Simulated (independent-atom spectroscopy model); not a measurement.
# Ion backscattering of CsLuS₂

Material: CsLuS₂, density 5.584 g/cm³ (from a DFT-relaxed cell). Simulated ion backscattering from a thin film (Rutherford cross sections with L'Ecuyer screening, mean atomic weights, no energy loss or resonances); ideal resolution, and atoms about as light as the ion give no peak.

Input settings:

```yaml
task: "rbs"
elements: ["Cs", "Lu", "S"]
counts: [1, 1, 2]
density: 5.584   # g/cm^3
ion: "H"
ion_energy: 0.2   # MeV
scattering_angle: 150   # deg
```

Conditions: 0.2 MeV ¹H ions, scattering angle 150°.

```
energy (keV)  assignment  relative intensity  kinematic factor  cross section (b/sr)
       177.9           S                10.8            0.8893                  9.41
       194.4          Cs                61.4            0.9721                   107
       195.7          Lu               100.0            0.9787                   174
```
